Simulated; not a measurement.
Rb$_{2}$InAgCl$_{6}$:
```cif
data_AgCl6InRb2
_chemical_formula_sum 'Rb2 In1 Ag1 Cl6'
_space_group_name_H-M_alt 'P 1'
_space_group_IT_number 1
_cell_length_a 7.15468
_cell_length_b 7.15468
_cell_length_c 7.15468
_cell_angle_alpha 60.000
_cell_angle_beta 60.000
_cell_angle_gamma 60.000
loop_
_space_group_symop_operation_xyz
  'x, y, z'
loop_
_atom_site_label
_atom_site_type_symbol
_atom_site_fract_x
_atom_site_fract_y
_atom_site_fract_z
_atom_site_occupancy
Rb1 Rb 0.75000 0.75000 0.75000 1
Rb2 Rb 0.25000 0.25000 0.25000 1
In1 In 0.00000 0.00000 0.00000 1
Ag1 Ag 0.50000 0.50000 0.50000 1
Cl1 Cl 0.75381 0.24619 0.24619 1
Cl2 Cl 0.24619 0.75381 0.75381 1
Cl3 Cl 0.24619 0.75381 0.24619 1
Cl4 Cl 0.75381 0.24619 0.75381 1
Cl5 Cl 0.24619 0.24619 0.75381 1
Cl6 Cl 0.75381 0.75381 0.24619 1
```

Relaxed with LDA.

Q: Decompose the optical modes at the zone centre into irreducible representations, and say which are infrared and Raman allowed.

A: Point group m-3m: Γ_opt = A1g + Eg + T1g + 4T1u + 2T2g + T2u. Infrared: T1u. Raman: A1g, Eg, T2g.

Q: Assign frequencies (DFPT, the unnamed program at the LDA level (PAW); without the LO–TO term).

A: T1g 53i, T1u 41, T2g 42, T2u 64, T1u 75, T2g 120, T1u 141, Eg 188, T1u 284, A1g 308 cm⁻¹.

Space group Fm-3m. The workflow started from a Materials Project entry (that database holds measured and hypothetical structures alike); the Crystallography Open Database copy checked does not list it. Its standing as an ambient phase is unchecked. The LDA relaxation kept the symmetry of its start. At this level the phase is dynamically unstable (imaginary phonons). No spin polarisation was allowed.

Potentials: the later of the program's two PAW sets.
